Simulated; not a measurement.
# Profile along the Nb–H line in NbH (space group Cmme)

NbH (space group Cmme)

```xyz
4
Lattice="1.7941 -2.3808 0.0000 1.7941 2.3808 0.0000 0.0000 0.0000 4.7707" Properties=species:S:1:pos:R:3 pbc="T T T"
Nb     1.7941    -1.1904     1.2777
Nb     1.7941     1.1904     3.4930
H      0.8970     0.0000     0.0000
H      2.6911     0.0000     0.0000
```

Fields along a shortest Nb–H line of a (110) plane (1.96 Å), from Nb to H, interpolated on the slice's grid (step about 0.1 Å). Method: PBEsol (plane waves to 420 eV, PAW, scalar-relativistic). k mesh 16×16×10. Inside the PAW spheres the values are not all-electron values, and peaks at nuclei hang on which shells count as valence. NbH is run without spin polarisation. NbH was relaxed with its symmetry unable to fall. This structure of NbH comes from the Materials Project and wasn't matched to a measured cell, so whether it has been observed is unchecked.

```csv
distance from Nb (Å),valence electron density (e/Å³),electron localisation function
0.00,4.36,x
0.20,4.86,x
0.39,5.09,x
0.59,3.58,0.77
0.78,1.70,0.62
0.98,0.69,0.27
1.18,0.43,0.21
1.37,0.48,0.57
1.57,0.76,x
1.76,1.39,x
1.96,1.95,x
```

x: too close to a nucleus for the ELF to mean much.

Density on the Nb–H line (1.96 Å) at its density minimum, 1.2 Å from Nb: 0.42 e/Å³. ELF at that point: 0.3.
